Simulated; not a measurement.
Problem. Each is relaxed and computed with PBE in a plane-wave PAW code. Which is the only metal?
A) WS2, P6_3/mmc (W on 2c, S on 4f)
B) Be2C, fluorite or antifluorite type
C) SiGe, Pmma (Si on 2e, Si on 2f, Ge on 2e, Ge on 2f)
D) Ge2W, fluorite or antifluorite type

Solution. D, Ge2W, fluorite or antifluorite type. Ge2W: metal; Be2C: gap 1.17 eV (indirect); SiGe: gap 0.37 eV (indirect); WS2: gap 1.63 eV (indirect). Constructed cells (a structure type filled with these elements, in neither database checked): Ge2W, fluorite or antifluorite type. Typed or built starts, not in the databases checked: SiGe, Pmma (Si on 2e, Si on 2f, Ge on 2e, Ge on 2f). Relaxed far from the usual cell of the phase: WS2, P6_3/mmc (W on 2c, S on 4f). Weakly bound layers, chains or molecules computed without a dispersion correction, so cells and soft constants are ill determined: WS2, P6_3/mmc (W on 2c, S on 4f). All cells were relaxed under the symmetry of their starts (and spin orders); stability against distortions was not tested throughout. Rows with no word on spin ran without spin polarisation. Spin–orbit coupling is left out wherever it is not named.

Potentials: the later of the program's two PAW sets.
